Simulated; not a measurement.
Pa₃Au in the antiAuCu3 structure

Computed with an electronic-structure code (plane waves, PAW, 420 eV cutoff): PBEsol, scalar-relativistic, collinear spin, 8×8×8 k-mesh, Gaussian smearing of 0.05 eV; PAW files: the program's generated set soft_2.

```
Pa Au
1.0
     4.48944    0.00000    0.00000
     0.00000    4.48944    0.00000
     0.00000    0.00000    4.48944
Pa Au
3 1
Direct
  0.00000 0.50000 0.50000
  0.50000 0.50000 0.00000
  0.50000 0.00000 0.50000
  0.00000 0.00000 0.00000
```

The cell came from substitution into a structure type; no database entry of this phase was matched, which doesn't show that none exists.

Magnetic state: non-magnetic, site spin moments none.

Task: Which orbitals carry the states at the Fermi level, and how many states are there?

Result: Within 0.1 eV of it: Pa 5f 67 %, Pa 6d 26 % (shares among the projected shells; no valence p shell of Pa is among them). The density of states at the Fermi level is about 8.1 states/eV per cell, averaged over 0.3 eV.

Density of states (tetrahedra, averaged over 0.3 eV; states/eV per cell of 4 atoms; energy in eV from the Fermi level; projections on Löwdin-orthogonalised atomic orbitals, summed over sites):

```tsv
E	total	Pa 5f down	Pa 5f up	Pa 6d up	Pa 6d down	Au 5d up
-6.70	0.0	0.0	0.0	0.0	0.0	0.0
-6.40	0.1	0.0	0.0	0.0	0.0	0.0
-6.10	0.3	0.0	0.0	0.1	0.1	0.0
-5.80	0.7	0.0	0.0	0.1	0.1	0.0
-5.50	3.2	0.0	0.0	0.5	0.5	0.8
-5.20	10.9	0.1	0.1	0.9	0.9	4.1
-4.90	11.5	0.2	0.2	0.6	0.6	4.8
-4.60	9.0	0.1	0.1	0.2	0.2	4.0
-4.30	3.0	0.1	0.1	0.3	0.3	0.6
-4.00	1.2	0.1	0.1	0.2	0.2	0.1
-3.70	0.2	0.0	0.0	0.1	0.1	0.0
-3.40	0.3	0.0	0.0	0.1	0.1	0.0
-3.10	0.6	0.0	0.0	0.2	0.2	0.0
-2.80	1.3	0.0	0.0	0.4	0.4	0.0
-2.50	1.3	0.0	0.0	0.4	0.4	0.0
-2.20	2.8	0.2	0.2	0.8	0.8	0.0
-1.90	3.5	0.3	0.3	1.1	1.1	0.1
-1.60	3.0	0.3	0.3	0.9	0.9	0.1
-1.30	4.4	0.4	0.4	1.4	1.4	0.1
-1.00	6.4	0.7	0.7	1.9	1.9	0.2
-0.70	7.9	1.3	1.3	2.1	2.1	0.2
-0.40	8.0	2.0	2.0	1.6	1.6	0.2
-0.10	8.1	2.5	2.5	1.2	1.2	0.1
0.20	8.9	3.3	3.3	0.8	0.8	0.1
0.50	12.4	5.0	5.0	0.9	0.9	0.1
0.80	16.2	7.0	7.0	0.7	0.7	0.1
1.10	18.9	7.9	7.9	1.2	1.2	0.1
1.40	13.3	5.7	5.7	0.6	0.6	0.0
1.70	14.2	6.4	6.4	0.4	0.4	0.1
2.00	21.5	9.8	9.8	0.7	0.7	0.0
2.30	14.8	6.3	6.3	1.0	1.0	0.0
2.60	8.1	3.1	3.1	0.7	0.7	0.0
2.90	4.3	1.3	1.3	0.7	0.7	0.0
3.20	5.2	1.3	1.3	1.1	1.1	0.0
3.50	3.2	0.7	0.7	0.7	0.7	0.0
3.80	3.8	0.7	0.7	0.9	0.9	0.0
4.10	3.4	0.5	0.5	1.0	1.0	0.0
```

Spin–orbit coupling, which matters for such heavy elements, is left out. The starting moments died out; a magnetic state reached from other starts isn't excluded.

Run time: the run behind this (4 atoms in its input, 2 SCF iterations) took 14 s of wall time on 4 threads (processor not recorded). The program was a development build.
